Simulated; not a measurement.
Data:

LiC₈:
Space group P6/mmm (No. 191); a = b = 4.9696 Å, c = 3.6055 Å, α = β = 90.00°, γ = 120.00°

```
atom  site  symmetry       x       y       z
----  ----  --------  ------  ------  ------
C       6l       mm2  0.1676  0.3353  0.0000
C       2c      -6m2  0.3333  0.6667  0.0000
Li      1b     6/mmm  0.0000  0.0000  0.5000
```

This is the PBE+D3(BJ)-relaxed structure.

Problem. All from the unnamed program at the PBE+D3(BJ) level (PAW), unless another level is named. Estimate the electronic character.

Solution. metallic (no gap).

Problem. And the density of states at the Fermi level?

Solution. 0.15 states/eV per atom (mean over ±0.08 eV).

Problem. What about the formation energy from the elements (no fitted shifts)?

Solution. -0.002 eV/atom.

A made-up cell: these elements were put on the sites of a structure type; neither database checked (COD, Materials Project) lists it. Whether it is the stable phase at ambient conditions was not checked. The PBE+D3(BJ) relaxation kept the symmetry of its start; its stability against distortions is not shown here. The references are the lowest solids computed at this level, not always the standard phases.

Potentials: the later of the program's two PAW sets.
